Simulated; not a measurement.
## Li3Ag: what symmetry allows forces and stress to be

```yaml
crystal:
  lattice:
    - [0.10000, 3.19846, 3.48664]
    - [3.19846, 0.10000, 3.48664]
    - [3.33470, 3.33470, -0.03625]
  atoms:
    - { symbol: Li, position: [0.24756, 0.24756, 0.25957] }
    - { symbol: Li, position: [0.75348, 0.75348, 0.73906] }
    - { symbol: Li, position: [0.51059, 0.51059, 0.48389] }
    - { symbol: Ag, position: [0.98837, 0.98837, 0.01748] }
```

Level of theory: DFT PBEsol, scalar-relativistic, plane waves, PAW.

Cutoff 420 eV; k points 10×10×10 on the computed 4-atom cell (Γ-centred); Gaussian smearing, width 0.10 eV; no spin polarisation.

This distorted cell has space group Cm, with 2 operations.

**Question.** Without a calculation: in which directions can each atom feel a force?

**Answer.** A force must be left unchanged by every operation that keeps its atom in place, so it lies in the space that those operations leave fixed. Atoms that the group maps onto each other feel forces of one size.
```tsv
atom	site symmetry	operations at the site	equivalent to atom	allowed force (Cartesian)
Li1	m	2	1	in the plane normal to (0.71, -0.71, 0.00)
Li2	m	2	2	in the plane normal to (0.71, -0.71, 0.00)
Li3	m	2	3	in the plane normal to (0.71, -0.71, 0.00)
Ag4	m	2	4	in the plane normal to (0.71, -0.71, 0.00)
```

That leaves 8 independent force components of 12, tied by 2 conditions that the forces sum to zero, so 6 remain. A relaxation in this cell that keeps the symmetry moves the atoms in these directions alone.

**Question.** And the stress tensor?

**Answer.** It must be invariant under the point group, which leaves 4 independent components: xx = yy, yz = xz.

**Question.** Do the computed values obey this?

**Answer.** Yes. Forces (eV/Å):
```
Li1 -0.054 -0.054  0.071
Li2  0.066  0.066 -0.080
Li3  0.011  0.011 -0.097
Ag4 -0.022 -0.022  0.106
```

Stress (GPa, compression positive, xx yy zz yz xz xy): -2.42 -2.42 -2.38 0.22 0.22 -1.16. The program imposes the same operations on density, forces and stress, so this confirms the analysis and is no independent test of the calculation.

Timing: the PBEsol single point behind this (4 atoms in its input) needed 18 s (wall time) on one thread (processor not recorded). Launch command: `dft run input.yaml --threads 1 --pin off --max-ram 1331MiB --backend cpu --events-out ev --progress --plain --runs-dir out`. The program was a development build.
